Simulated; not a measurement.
# Two inputs for Nb₂C

Cell: a Materials Project structure (computed, not necessarily an observed phase), taken as it stands.

```cif
data_Nb2C
_symmetry_space_group_name_H-M 'Pnma'
_symmetry_Int_Tables_number 62
_cell_length_a 11.0356
_cell_length_b 3.1063
_cell_length_c 4.9923
_cell_angle_alpha 90.000
_cell_angle_beta 90.000
_cell_angle_gamma 90.000
loop_
_atom_site_label
_atom_site_type_symbol
_atom_site_symmetry_multiplicity
_atom_site_Wyckoff_symbol
_atom_site_fract_x
_atom_site_fract_y
_atom_site_fract_z
Nb1 Nb 4 c 0.2970 0.7500 0.7335
Nb3 Nb 4 c 0.5463 0.2500 0.7536
C C 4 c 0.3755 0.2500 0.9896
```

One atom of each set is listed.

Reference run. All values are calculated (DFT, PBE, plane waves and PAW, scalar-relativistic, 420 eV cutoff, Γ-centred 3×11×7 k-points, Fermi–Dirac smearing 0.05 eV), not measured.

Task: The input is changed as follows: `kpoints.mp_grid.shift`: not typed → [0.5, 0.5, 0.5]; `hamiltonian.dispersion`: not typed → d4. What happens to V_zz (10²¹ V/m²) and η?

Result: 

| site | V_zz reference | η reference | V_zz changed | η changed |
| --- | --- | --- | --- | --- |
| Nb1 | -7.15 | 0.36 | -7.15 | 0.36 |
| Nb3 | -2.93 | 0.28 | -2.92 | 0.25 |
| C | -0.36 | 0.95 | -0.36 | 0.94 |

No V_zz moves by more than 0.02. SCF iterations: 7 and 7.

On the reference run: The largest force is 0.3 eV/Å, so the atoms aren't at the calculated equilibrium and relaxing them would move these values. The run finds no gap above 0.1 eV (a metal, or nearly one), so the gradients can move by 10 % or more with the k-mesh. Without spin–orbit coupling (the program notes it for Nb) the gradients can shift by some per cent, and by up to a factor of two, as the program warns.

Time and hardware: of two timed runs behind this (inputs of 12 atoms), the shorter took 49 s of wall time and the longer 51 s, on one thread of Intel Xeon Platinum 8488C (Sapphire Rapids). Launch command: `dft run input.yaml --threads 1 --pin off --max-ram 2560MiB --backend cpu --events-out ev --progress --plain --runs-dir out`. The hosts were shared with other jobs. The program was a development build.
